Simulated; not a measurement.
AlNi3B:
```
AlNi3B
1.0
    3.80828     0.00000     0.00000
    0.00000     3.80828     0.00000
    0.00000     0.00000     3.80828
Al Ni B
1 3 1
Direct
  0.00000   0.00000   0.00000
  0.00000   0.50000   0.50000
  0.50000   0.00000   0.50000
  0.50000   0.50000   0.00000
  0.50000   0.50000   0.50000
```

Relaxed with PBE. Special points in fractions of this cell's reciprocal vectors: Γ (0.000, 0.000, 0.000); X (0.000, 0.500, 0.000); M (0.500, 0.500, 0.000); R (0.500, 0.500, 0.500).

Q: List the band energies nearest the Fermi level at these points for PBE (plane waves, PAW).

A: In eV from the Fermi level; about four levels below and three above (degenerate sets whole), none deeper than 8.9 eV; points with the same levels are listed once.

| k | below | above |
|---|---|---|
| Γ | -0.88 -0.88 -0.88 -0.65 | 3.27 4.37 4.37 4.37 |
| X | -1.63 -1.63 -1.18 -0.88 | 0.95 0.95 3.09 |
| M | -1.22 -0.96 -0.33 -0.33 | 2.62 5.81 5.81 |
| R | -1.30 -1.30 -0.84 -0.84 -0.84 | 1.27 1.27 1.27 |

Space group Pm-3m (anti-perovskite). The start of the workflow was typed in or built on a structure type; neither database checked (COD, Materials Project) lists it. Its standing as an ambient phase is unchecked. Symmetry was held in the PBE relaxation; its stability against distortions is not shown here. The workflow began spin-polarised and lost its moments.

Potentials: the earlier of the program's two PAW sets.
